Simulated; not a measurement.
The relaxed structure here is a generated cell of Sn: the first start was made by placing the elements on the sites of a structure type, and the end was not matched to a known phase here, so it may be hypothetical. Known forms of Sn include space group No. 141, 227.

One stationary structure of Sn. Space group P6/mmm (No. 191), AFLOW prototype A_hP1_191_a (A_f, as in Sn). Method: PBE (plane waves to 420 eV, PAW, scalar-relativistic).

Space group P6/mmm (No. 191); a = b = 3.2627 Å, c = 3.0855 Å, α = β = 90.00°, γ = 120.00°

| atom | site | symmetry | x | y | z |
|---|---|---|---|---|---|
| Sn | 1a | 6/mmm | 0.0000 | 0.0000 | 0.0000 |

```yaml
volume_per_atom: 28.45 Å³
density: 6.93 g/cm³
band_gap: no gap (metallic)
Density of states at the Fermi level: about 0.56 states/eV/atom (0.05 eV Fermi–Dirac broadening, 16×16×15 k-mesh)
shortest_distances: Sn–Sn 3.09 Å
k-mesh: 16×16×15
```

No spin polarisation in the result.

The relaxation began from a disturbed two-atom cell with no symmetry beyond inversion (P-1) and gained the hexagonal symmetry on the way. Distortions that need a larger cell were not tested, so the end can still be a saddle point against those.

It was reached from a disturbed copy of a Pm-3m (No. 221) cell (simple cubic type), against which it lies -0.04 eV/atom.
